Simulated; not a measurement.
LaCl3:
```yaml
crystal:
  lattice:
    - [7.55928, 0.00000, 0.00000]
    - [-3.77964, 6.54653, 0.00000]
    - [0.00000, 0.00000, 4.37230]
  atoms:
    - { symbol: La, position: [0.66667, 0.33333, 0.75000] }
    - { symbol: La, position: [0.33333, 0.66667, 0.25000] }
    - { symbol: Cl, position: [0.60801, 0.69453, 0.75000] }
    - { symbol: Cl, position: [0.39199, 0.30547, 0.25000] }
    - { symbol: Cl, position: [0.91349, 0.60801, 0.25000] }
    - { symbol: Cl, position: [0.08651, 0.39199, 0.75000] }
    - { symbol: Cl, position: [0.30547, 0.91349, 0.75000] }
    - { symbol: Cl, position: [0.69453, 0.08651, 0.25000] }
```

Relaxed with HSE06. Special points in fractions of this cell's reciprocal vectors: Γ (0.000, 0.000, 0.000); M (0.500, 0.000, 0.000); K (0.333, 0.333, 0.000); A (0.000, 0.000, 0.500); L (0.500, 0.000, 0.500); H (0.333, 0.333, 0.500).

Q: List the band energies nearest the valence-band maximum at these points for DFT-HSE06 with PAW potentials.

A: In eV from the valence-band maximum; about four levels below and three above (degenerate sets whole), none deeper than 8.9 eV; points with the same levels are listed once.

| k | below | above |
|---|---|---|
| Γ | -0.48 -0.12 -0.03 -0.03 | 5.78 6.20 6.20 |
| M | -0.65 -0.59 -0.33 0.00 | 5.97 6.22 6.30 |
| K | -0.75 -0.75 -0.38 -0.17 -0.17 | 6.17 6.18 6.18 |
| A | -0.49 -0.49 -0.49 -0.49 | 6.46 6.46 6.64 6.64 6.64 6.64 |
| L | -0.49 -0.49 -0.30 -0.30 | 6.49 6.49 6.62 6.62 |
| H | -0.44 -0.44 -0.32 -0.32 | 6.52 6.52 6.63 6.63 |

Space group P6_3/m. The workflow started from a Materials Project entry (that database holds measured and hypothetical structures alike); the Crystallography Open Database copy checked does not list it. Whether it is the stable phase at ambient conditions was not checked. The cell was relaxed with HSE06 under the symmetry of its start; its stability against distortions is not shown here. The hybrid was solved on a coarse mesh, the path and, where they were found, the r²SCAN edge points; its band edges are the extreme levels among these. Spin–orbit coupling is left out wherever it is not named.

Potentials: the later of the program's two PAW sets.
